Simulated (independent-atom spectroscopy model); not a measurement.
Photoelectron survey of BaTiO₃

Material: BaTiO₃, density 6.02 g/cm³ (nominal value). Simulated without chemical shifts from Dirac-Slater cross sections, dipole angular factors and TPP-2M paths; analyser transmission is flat. The TPP-2M gap parameter is 3.2 eV. Listed are full shells bound by more than 14 eV, with kinetic energy above 150 eV and area above 1 % of the strongest (a doublet is listed only if both partners pass the cuts on binding and kinetic energy, and then whole if its stronger partner passes 1 %); Auger lines and the 2s levels of N, O and F are left out, and shallow levels are bands in real solids.

Conditions: photon energy 1253.6 eV, 90° between source and analyser.

Peaks as binding energy (eV) (assignment, relative intensity): 14.8 (Ba 5p3/2, 3.2), 17.0 (Ba 5p1/2, 1.6), 30.3 (Ba 5s, 1.7), 32.6 (Ti 3p, 7.0), 58.7 (Ti 3s, 3.9), 89.9 (Ba 4d5/2, 27.0), 92.6 (Ba 4d3/2, 18.6), 178.6 (Ba 4p3/2, 19.0), 192.0 (Ba 4p1/2, 9.0), 253.5 (Ba 4s, 7.8), 453.8 (Ti 2p3/2, 33.1), 460.2 (Ti 2p1/2, 16.9), 532.0 (O 1s, 56.7), 560.9 (Ti 2s, 17.9), 780.5 (Ba 3d5/2, 100.0), 795.7 (Ba 3d3/2, 66.6).
